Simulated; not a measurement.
**A decomposition energy, worked out: MgHgBr3**

Computed with DFT PBE, scalar-relativistic, plane waves, PAW. All cells share a 420 eV cutoff and Γ-centred k meshes spaced at most about 0.3 Å⁻¹ (about 0.25 or finer for metals, 2π included). No spin polarisation.

Energies over the elements count from the elements' standard structures at the same level, with no fitted energy shifts. The references include crystalline Br and crystalline Hg.

All energies are static (0 K, no zero-point motion). Weakly bound directions are ill-defined at this level, which has no dispersion term (HgBr I4/mmm, MgBr2 P-3m1). Spin–orbit coupling, which can matter for Hg, is left out. In MgHgBr3 Pm-3m an odd number of electrons in the primitive cell allows no gap without spin; a larger cell or a magnetic state could open one. The reference form of Br is held partly by dispersion forces, which this level lacks.

A trial structure of MgHgBr3 (reached from: CsCaBr3 type (Pm-3m); relaxed: space group Pm-3m (No. 221), a = 5.295 Å) has a formation energy of -0.740 eV/atom. At its composition the lowest mixture among the elements and 9 reference phases computed alike (others may be missing) consists of these:

```json
{"phase": "HgBr (I4/mmm)", "source": "Materials Project", "ΔE_f (eV/atom)": "-0.439"}
{"phase": "MgBr2 (P-3m1)", "source": "Materials Project", "ΔE_f (eV/atom)": "-1.510"}
```

Problem. Write the balanced decomposition and find its energy per atom, per formula unit and per mole of formula units.

Solution. Balancing Mg, Hg and Br gives MgHgBr3 → HgBr + MgBr2. The left side holds 5 atoms, and the products take 2/5 (HgBr) and 3/5 (MgBr2) of them. The mixture therefore lies at 2/5 × (-0.439) + 3/5 × (-1.510) = -1.082 eV/atom. The reaction energy is -1.082 − (-0.740) = -0.342 eV/atom. Times 5 atoms that is -1.710 eV per MgHgBr3, and times 96.485 it is -165 kJ per mole of MgHgBr3. Decomposition is downhill, so the trial structure is unstable against this mixture.
